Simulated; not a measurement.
TaN (rock salt, Fm-3m) at seven volumes, the unnamed program at the LDA level (PAW), scaled uniformly. One row is withheld.

```
V (Å³/atom)  P (GPa)
-----------  -------
9.347          43.69
9.656              ?
9.964          12.27
10.272          0.00
10.580        -10.42
10.888        -19.28
11.196        -26.80
```

Task: Fit the shown pressures and predict the withheld one.

Result: P = (3/2)B₀(x^(7/2) − x^(5/2))[1 + (3/4)(B′ − 4)(x − 1)] with x = (V₀/V)^(2/3). Least squares on the six rows gives V₀ = 10.272 Å³/atom, B₀ = 376 GPa, B′ = 4.39. At V = 9.656, x = 1.0421 and P = 26.64 GPa. The run itself gave 26.70 GPa.

The LDA relaxation kept the symmetry of its start; of distortions, only those at the zone centre were tested. No spin polarisation was allowed. Spin–orbit coupling is left out wherever it is not named.

Potentials: the earlier of the program's two PAW sets. The files were generated under PBE; for other functionals the program regenerates the frozen cores, and for LDA and PBEsol the local potential too.
